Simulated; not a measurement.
SrAlSi:
```
SrAlSi
1.0
    4.27042     0.00000     0.00000
   -2.13521     3.69829     0.00000
    0.00000     0.00000     4.73504
Sr Al Si
1 1 1
Direct
  0.00000   0.00000   0.00000
  0.66667   0.33333   0.50000
  0.33333   0.66667   0.50000
```

Relaxed with PBE.

Task: Which orbitals make up the states near the Fermi level in plane-wave PAW PBE?

Result: Within 0.5 eV of the Fermi level: Al 3p 36 %, Si 3p 22 %, Sr 5s 6 %, Al 3s 5 %, outside the projected shells 27 %. Projections are on Löwdin-orthogonalised atomic valence shells; empty p or d shells of many metals are not among them.

Task: Tabulate the density of states.

Result: States/eV per cell of 3 atoms, in 0.25 eV bins, energy from the Fermi level.

```csv
E (eV),total,Si 3p,Al 3p,Al 3s
-7.85,1.45,0.03,0.44,0.09
-7.60,0.17,0.00,0.06,0.00
-7.35,0.00,0.00,0.00,0.00
-7.10,0.00,0.00,0.00,0.00
-6.85,0.00,0.00,0.00,0.00
-6.60,0.00,0.00,0.00,0.00
-6.35,0.00,0.00,0.00,0.00
-6.10,0.02,0.01,0.00,0.01
-5.85,1.03,0.47,0.07,0.42
-5.60,1.51,0.68,0.13,0.56
-5.35,0.92,0.40,0.10,0.30
-5.10,0.68,0.29,0.09,0.20
-4.85,0.56,0.24,0.08,0.15
-4.60,0.48,0.21,0.07,0.12
-4.35,0.42,0.18,0.07,0.10
-4.10,0.52,0.22,0.12,0.08
-3.85,0.76,0.33,0.22,0.08
-3.60,1.02,0.45,0.34,0.07
-3.35,1.14,0.54,0.40,0.06
-3.10,1.44,0.69,0.49,0.07
-2.85,1.65,0.83,0.57,0.07
-2.60,1.71,0.90,0.59,0.06
-2.35,1.99,1.11,0.68,0.05
-2.10,1.98,1.16,0.62,0.03
-1.85,2.35,1.51,0.64,0.02
-1.60,2.47,1.64,0.64,0.01
-1.35,1.16,0.81,0.26,0.00
-1.10,0.37,0.16,0.16,0.00
-0.85,0.67,0.08,0.48,0.00
-0.60,0.85,0.16,0.50,0.02
-0.35,1.16,0.24,0.52,0.06
-0.10,1.24,0.26,0.48,0.06
0.15,1.34,0.30,0.43,0.06
0.40,1.23,0.28,0.34,0.08
0.65,1.18,0.27,0.29,0.12
0.90,1.28,0.26,0.35,0.20
1.15,1.44,0.28,0.43,0.23
1.40,2.05,0.33,0.60,0.24
1.65,1.90,0.30,0.51,0.20
1.90,0.93,0.17,0.23,0.10
2.15,1.73,0.28,0.42,0.16
2.40,2.03,0.25,0.41,0.15
2.65,1.85,0.17,0.29,0.10
2.90,2.34,0.22,0.33,0.11
3.15,3.11,0.22,0.29,0.09
3.40,3.31,0.21,0.24,0.09
3.65,2.69,0.19,0.23,0.08
3.90,2.61,0.16,0.21,0.07
4.15,2.98,0.17,0.24,0.08
4.40,3.24,0.17,0.24,0.10
```

Space group P-6m2. The first step of the workflow began from a Materials Project structure, measured or hypothetical; the Crystallography Open Database copy checked does not list it. With Al and Si taken as one species the cell has the higher symmetry P6/mmm, so it may be an ordered model of a mixed-site phase. Its standing as an ambient phase is unchecked. Symmetry was held in the PBE relaxation; its stability against distortions is not shown here. Scalar-relativistic: spin–orbit coupling is off unless named, which matters more the heavier the elements.

Potentials: the later of the program's two PAW sets.
